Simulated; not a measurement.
Task: Free-standing sheets of VGe2N4, MA2Z4 (prismatic core, outer Z over the empty site)-type layer and C6H, diamond (111) sheet of 6 bilayers layer are relaxed with PBE (plane waves, PAW). Aligned at the vacuum level, what band offsets and what type of junction result?

Result: VGe2N4: VBM -5.78, CBM -5.69 eV; C6H: VBM -3.53, CBM -0.83 eV. Valence offset 2.25 eV (C6H higher), conduction offset 4.86 eV (VGe2N4 lower): type III (broken gap).

Mismatch of the primitive lattice constants: 3.005 against 2.527 Å, 18.9 %.

Natural alignment of Kohn–Sham levels: no interface dipole, strain or quasiparticle shift.

Spin orders computed, not proven ground states: VGe2N4, MA2Z4 (prismatic core, outer Z over the empty site)-type layer ferromagnetic. All cells were relaxed under the symmetry of their starts (and spin orders); stability against distortions was not tested throughout. Scalar-relativistic: spin–orbit coupling is off unless named, which matters more the heavier the elements. Constructed layers (a layer type filled with these elements): VGe2N4, MA2Z4 (prismatic core, outer Z over the empty site)-type layer; C6H, diamond (111) sheet of 6 bilayers layer.

Potentials: the later of the program's two PAW sets.
